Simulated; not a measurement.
Bi:
```
CELL_PARAMETERS angstrom
      3.09776     0.00000     0.00000
      0.00000     3.09776     0.00000
      0.00000     0.00000    26.00000
ATOMIC_POSITIONS crystal
  Bi 0.00000 0.00000 0.50000
```
Free-standing layer in the xy plane with vacuum along z and no interaction between images.

Relaxed with r²SCAN+D4. Special points in fractions of this cell's reciprocal vectors: M (0.500, 0.500, 0.000); Γ (0.000, 0.000, 0.000); X (0.000, 0.500, 0.000).

Task: List the band energies nearest the Fermi level at these points for DFT-r²SCAN+D4 with spin–orbit coupling with PAW potentials.

Result: In eV from the Fermi level; about four levels below and three above (degenerate sets whole), none deeper than 8.9 eV; … stands for higher levels left out; points with the same levels are listed once.

```json
[
 {"k": "M", "below": "-3.53 -3.53 -1.78 -1.78", "above": "2.68 2.68 …"},
 {"k": "Γ", "below": "-2.83 -2.83", "above": "3.59 3.59 3.98 3.98"},
 {"k": "X", "below": "-4.88 -4.88 -0.11 -0.11", "above": "…"}
]
```

Space group P4/mmm (flat square-type). The layer was typed in or built on a layer type; whether it exists free-standing was not checked. It is flat by the symmetry kept. The cell was relaxed with r²SCAN+D4 under the symmetry of its start; its stability against distortions is not shown here. The pairwise dispersion correction was not fitted to metals.

Potentials: the later of the program's two PAW sets.
